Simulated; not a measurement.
TlCl:
```xyz
2
Lattice="3.8304 0.0000 0.0000 0.0000 3.8304 0.0000 0.0000 0.0000 3.8304" Properties=species:S:1:pos:R:3 pbc="T T T"
Tl     0.0000     0.0000     0.0000
Cl     1.9152     1.9152     1.9152
```

Relaxed with r²SCAN+D4.

Map the electron localisation function on the plane through (0.000, 0.000, 0.000) spanned by u = [1, 0, 0] and v = [0, 1, 1] in lattice vectors, from r²SCAN+D4 (plane waves, PAW).

x is the fraction of u, y of v (the angle between them is 90°; rows are the nearest grid lines); atoms in the plane: Tl at (0.00, 0.00), Cl at (0.50, 0.50).
```
|@ .-++=-:..:-=++-. @|
|  .-++=-:..:-=++-.  |
|..:=++=-....-=++=:..|
|++++=-:......:-=++++|
|++==-:........:-==++|
|===-:..::--::..:-===|
|--:...:=*##*=:...:--|
|....:-*%%@@%%*-:....|
|...:=#%@@@@@@%#=:...|
|..:+%@@@@@@@@@@%+:..|
|..-*%@@@%**%@@@%*-..|
|..-#@@@@*--*@@@@#-..|
|..-#@@@@*--*@@@@#-..|
|..-*%@@@%**%@@@%*-..|
|..:+%@@@@@@@@@@%+:..|
|...:=#%@@@@@@%#=:...|
|....:-*%%@@%%*-:....|
|--:...:=*##*=:...:--|
|===-:..::--::..:-===|
|++==-:........:-==++|
|++++=-:......:-=++++|
|..:=++=-....-=++=:..|
|  .-++=-:..:-=++-.  |
|@ .-++=-:..:-=++-. @|
```
Scale: ten equal steps from -0.082 (start of ' ') to 0.871 (end of '@'), in the order ' .:-=+*#%@'; x runs from 0.000 to 1.00, y from 0.000 (bottom) to 1.00 (top).

The density is the valence pseudo-density with augmentation charge, so density and ELF within about 1 Å of a nucleus are not all-electron values.

Space group Pm-3m (CsCl type). The r²SCAN+D4 relaxation kept the symmetry of its start; phonons on a q-mesh show no instability. Scalar-relativistic: spin–orbit coupling is off unless named, which matters more the heavier the elements.

Potentials: the later of the program's two PAW sets.
